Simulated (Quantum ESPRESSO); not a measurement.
```
CaSnF6
1.0
    0.00000     4.21892     4.21892
    4.21892     0.00000     4.21892
    4.21892     4.21892     0.00000
Ca Sn F
1 1 6
Cartesian
  0.00000   0.00000   0.00000
  4.21892   4.21892   4.21892
  4.21892   4.21892   6.15288
  4.21892   4.21892   2.28497
  6.15288   4.21892   4.21892
  2.28497   4.21892   4.21892
  4.21892   6.15288   4.21892
  4.21892   2.28497   4.21892
```
The cell was made here from a computed Materials Project entry: F3 and its equivalents moved by 0.04 Å along (0.00, 0.00, -1.00), space group kept. The parent is CaSnF6 in Fm-3m; whether this form has been observed was not checked. Stability against distortions was not tested.

A lattice sum over point charges, one formal value an element (Ca +2, Sn +4, F -1), with no Sternheimer factor, costs far less than a self-consistent run. Taken along the main axis of each site's self-consistent tensor, it gives:

| site | V along that axis, point charges (a.u.) |
|---|---|
| F (atoms 3, 4, 5, 6, 7, 8) | 0.184 |

### Question
How do the values of PBE PAW (JTH datasets; density from pw.x of a modified build of Quantum ESPRESSO, gradients reconstructed from it by a script) compare?

### Answer
```json
[
 {"site": "F", "Vzz, PAW (a.u.)": "1.252", "PAW over point charges": "6.8"}
]
```
  Cores are frozen. Against all-electron runs on small test molecules, this scheme's |Vzz| missed by −6 to +4 % (−29 % in KF) on F.
